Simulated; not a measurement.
A starting guess for BN:

```
CELL_PARAMETERS angstrom
      4.45000     0.00000     0.00000
      0.00000     4.45000     0.00000
      0.00000     0.00000     4.45000
ATOMIC_POSITIONS crystal
  B  0.25000 0.00000 0.50000
  B  0.50000 0.25000 0.00000
  B  0.50000 0.75000 0.00000
  B  0.75000 0.00000 0.50000
  B  0.00000 0.50000 0.75000
  B  0.00000 0.50000 0.25000
  N  0.25000 0.50000 0.00000
  N  0.00000 0.25000 0.50000
  N  0.00000 0.75000 0.50000
  N  0.75000 0.50000 0.00000
  N  0.50000 0.00000 0.75000
  N  0.50000 0.00000 0.25000
```

What pressure does PBE in a plane-wave PAW code find here?

-1.9 GPa.

Cell and atoms are relaxed under the start's symmetry. What changes?

The volume shrinks by 0.6 % and the energy changes by 0 meV/atom; space group Pm-3n. Structure at the end of this first relaxation, on a coarse k-mesh:
```
CELL_PARAMETERS angstrom
      4.44045     0.00000     0.00000
      0.00000     4.44045     0.00000
      0.00000     0.00000     4.44045
ATOMIC_POSITIONS crystal
  B  0.25000 0.00000 0.50000
  B  0.50000 0.25000 0.00000
  B  0.50000 0.75000 0.00000
  B  0.75000 0.00000 0.50000
  B  0.00000 0.50000 0.75000
  B  0.00000 0.50000 0.25000
  N  0.25000 0.50000 0.00000
  N  0.00000 0.25000 0.50000
  N  0.00000 0.75000 0.50000
  N  0.75000 0.50000 0.00000
  N  0.50000 0.00000 0.75000
  N  0.50000 0.00000 0.25000
```

The start of the workflow was typed in or built on a structure type; neither database checked (COD, Materials Project) lists it. It is none of the well-known phases of BN: hexagonal (space group No. 194), zinc blende (216) or wurtzite (186). The PBE relaxation kept the symmetry of its start; its stability against distortions is not shown here.

Potentials: the later of the program's two PAW sets.
